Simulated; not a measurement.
Input and command of a plane-wave DFT calculation:

```yaml
crystal:
  lattice:
    - [15.4606722897, 0.0, 0.0]
    - [0.0, 16.1170513043, 0.0]
    - [0.0, 0.0, 16.9256428247]
  atoms:
    - { symbol: Fe, position: [0.4527272485, 0.4995587674, 0.4999272463] }
    - { symbol: C, position: [0.5680538544, 0.5004752899, 0.4988795065] }
    - { symbol: O, position: [0.644258678, 0.4994660392, 0.500427795] }
    - { symbol: C, position: [0.3929797071, 0.5981002818, 0.4990221292] }
    - { symbol: O, position: [0.355741322, 0.6587465104, 0.5009091536] }
    - { symbol: C, position: [0.3924295882, 0.4025765907, 0.4997206446] }
    - { symbol: O, position: [0.3559771662, 0.3412534896, 0.4995890332] }
    - { symbol: C, position: [0.4524170281, 0.5004977401, 0.6074745153] }
    - { symbol: O, position: [0.4522592938, 0.4995141119, 0.6750492695] }
    - { symbol: C, position: [0.4510713601, 0.4997721243, 0.3936143135] }
    - { symbol: O, position: [0.4512292502, 0.4996921683, 0.3249507305] }
  symmetry: { detect: false }
basis:
  ecutwfc: 420
kpoints:
  mp_grid: { grid: [1, 1, 1] }
hamiltonian:
  xc: pbe
scf:
  occupations: { method: gaussian, width: 0.005 }
output:
  forces: true
  eigenvalues: true
relax:
  adjacent_minimum: "off"
  f_tol: 0.01
  max_steps: 120
```

```bash
dft run input.yaml --threads 4 --pin off --max-ram 11264MiB --backend cpu --events-out ev --progress --plain --runs-dir out
```

Processor: Arm Neoverse V2, 4 threads, on a host shared with other jobs.

How long does it run, and how much memory does it take?

About 29 s on 4 threads of Arm Neoverse V2 (shared host), peak memory 2 GiB. It solves 44 bands at 1 k points (the mesh reduced by the symmetry that the task leaves, which can be less than the crystal's) with about 82347 plane waves, in 35 SCF iterations over 5 ionic steps.
